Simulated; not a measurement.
SiGe:
```
SiGe
1.0
    3.91972     0.00000     0.00000
    0.00000     3.92555     0.00000
    0.00000     0.00000     5.53403
Si Ge
2 2
Direct
  0.75000   0.00000   0.88024
  0.25000   0.00000   0.11976
  0.25000   0.50000   0.36916
  0.75000   0.50000   0.63084
```

Relaxed with PBEsol. Special points in fractions of this cell's reciprocal vectors: Γ (0.000, 0.000, 0.000); X (0.500, 0.000, 0.000); S (0.500, 0.500, 0.000); Y (0.000, 0.500, 0.000); Z (0.000, 0.000, 0.500); U (0.500, 0.000, 0.500); R (0.500, 0.500, 0.500); T (0.000, 0.500, 0.500).

**Question.** List the band energies nearest the valence-band maximum at these points for PBEsol (plane waves, PAW).

**Answer.** In eV from the valence-band maximum; about four levels below and three above (degenerate sets whole), none deeper than 8.9 eV; points with the same levels are listed once.

```
k                    below                above
-  -----------------------  -------------------
Γ   -3.06 -0.14 -0.06 0.00       0.48 0.69 1.62
X  -3.89 -3.89 -1.50 -1.50  2.13 2.13 4.56 4.56
S  -3.09 -3.09 -2.96 -2.96  0.29 0.29 0.92 0.92
Y  -3.98 -3.81 -1.76 -1.21       1.80 2.49 4.52
Z  -2.29 -2.08 -2.02 -1.77       0.65 1.16 2.85
U  -1.38 -1.38 -1.34 -1.34  0.74 0.74 3.40 3.40
R  -4.01 -4.01 -3.93 -3.93  4.17 4.17 4.41 4.41
T  -1.69 -1.39 -1.31 -1.02       0.30 1.20 3.06
```

Space group Pmma. The start of the workflow was typed in or built on a structure type; neither database checked (COD, Materials Project) lists it. Its standing as an ambient phase is unchecked. The PBEsol relaxation kept the symmetry of its start; of distortions, only those at the zone centre were tested. Spin–orbit coupling is left out wherever it is not named.

Potentials: the earlier of the program's two PAW sets. The files were generated under PBE; for other functionals the program regenerates the frozen cores, and for LDA and PBEsol the local potential too.
